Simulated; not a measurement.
The relaxed structure here is a generated cell of ZnCu: the first start was made by a random draw of sites in a space group, and the end was not matched to a known phase here, so it may be hypothetical. Known forms of ZnCu include space group No. 221.

One starting cell of ZnCu (a randomly generated symmetric cell of ZnCu (space group No. 71)) was relaxed twice with the program (plane waves, PAW, scalar-relativistic): with PBEsol at 420 eV and with PBE at 420 eV. The PBEsol result:

```
ZnCu
1.0
   -1.26210     2.14778     2.49623
    1.26210    -2.14778     2.49623
    1.26210     2.14778    -2.49623
Cu Zn
1 1
Cartesian
  1.26210   0.00000   0.00000
  0.00000   2.14778   0.00000
```

| quantity | PBEsol | PBE |
|---|---|---|
| space group | Immm | Immm |
| volume (Å³/atom) | 13.53 | 14.45 |
| a (Å) | 2.524 | 2.571 |
| b (Å) | 4.296 | 4.364 |
| c (Å) | 4.992 | 5.152 |
| gap (eV, no spin-orbit coupling) | 0.00 | 0.00 |

Both levels end in the same structure; PBE's volume is 6.8 % larger. Neither column is exact.

No spin polarisation in the result.

The run could not lose the symmetry of its start: the end is stationary, and may be a saddle point rather than a minimum.

All atoms sit on sites fixed by symmetry, so only the cell could relax.

The program is a first-principles code.
